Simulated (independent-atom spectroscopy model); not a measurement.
Angle-resolved photoemission from 8.4 nm MoSe₂ on Si

Model calculation of the angle-resolved photoelectron peak ratio of a uniform film on a substrate, with effective attenuation lengths from TPP-2M inelastic mean free paths (nominal band gaps) corrected for elastic scattering by the single-scattering albedo, Dirac-Hartree-Slater cross sections, magic-angle geometry in the dipole approximation. Angles are from the surface normal. Film MoSe₂ (6.31 g/cm³) on Si (2.33 g/cm³), photon energy 9251.7 eV, peaks Se 2s (film) and Si 1s (substrate).

Attenuation lengths: 9.39 nm for the film peak in the film, 9.19 nm for the substrate peak in the film and 12.1 nm in the substrate.

The ratio is R = R∞·[1 − exp(−d/(L_f cos θ))]/exp(−d/(L_s cos θ)), with L_f and L_s the first two lengths and R∞ = 0.7368 the ratio of the bulk signals, which holds the third.

```
emission angle (°)  film/substrate ratio
                 0                  1.09
                10                  1.11
                20                  1.20
                30                  1.36
                40                  1.67
                45                  1.93
                50                  2.30
                55                  2.87
```
